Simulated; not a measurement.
# Data sheet: CrIr$_{3}$ (DFT)

CrIr₃:
```xyz
4
Lattice="3.7771 0.0000 0.0000 0.0000 3.7771 0.0000 0.0000 0.0000 3.7771" Properties=species:S:1:pos:R:3 pbc="T T T"
Cr     0.0000     0.0000     0.0000
Ir     0.0000     1.8885     1.8885
Ir     1.8885     0.0000     1.8885
Ir     1.8885     1.8885     0.0000
```
The run is spin-polarised; directions of the spins, atom by atom: ↓ ↑ ↑ ↑ (small on Ir).

Space group Pm-3m (No. 221), Cu3Au type; conventional cell a = 3.777 Å, b = 3.777 Å, c = 3.777 Å, α = 90.00°, β = 90.00°, γ = 90.00°.

Method: PBEsol in a plane-wave PAW code. Structure relaxed to zero pressure with the same functional. Other levels are named where they apply.

Cell and energy:

Volume per atom: 13.47 Å³
Density: 19.37 g/cm³
Formation energy from the elements (no fitted shifts): -0.22 eV/atom

Electronic structure:

* **Electronic character**: metallic (no gap)
* **Density of states at the Fermi level**: 0.69 states/eV per atom (mean over ±0.08 eV)

Magnetism:

- Magnetic order: ferromagnetic among the Cr atoms, with small opposite moments on Ir
- Net moment: 0.30 μB per atom

Mechanics:

- Bulk modulus (Birch–Murnaghan fit): 346 GPa
- Pressure derivative B′: 5.0
- Mechanical stability: stable (all eigenvalues of C positive)
- Hill bulk and shear moduli: 346 and 240 GPa
- Young's modulus: 584 GPa
- Poisson's ratio: 0.22
- Debye temperature from the elastic constants: 487 K

The workflow started from a Materials Project entry (that database holds measured and hypothetical structures alike); the Crystallography Open Database copy checked does not list it. Its standing as an ambient phase is unchecked. The PBEsol relaxation kept the symmetry of its start; whether a distortion lowers the energy is not shown. Magnetic state: ferromagnetic, chosen from 4 collinear starts compared on coarse meshes (ties went to the first, and starts can fall back to one state), not a proven ground state. As this level gives no gap, shear constants depend on the k-mesh and smearing (Fermi–Dirac, 0.1 eV here). The references are the lowest solids computed at this level, not always the standard phases. Spin–orbit coupling is left out wherever it is not named.

Potentials: the later of the program's two PAW sets.
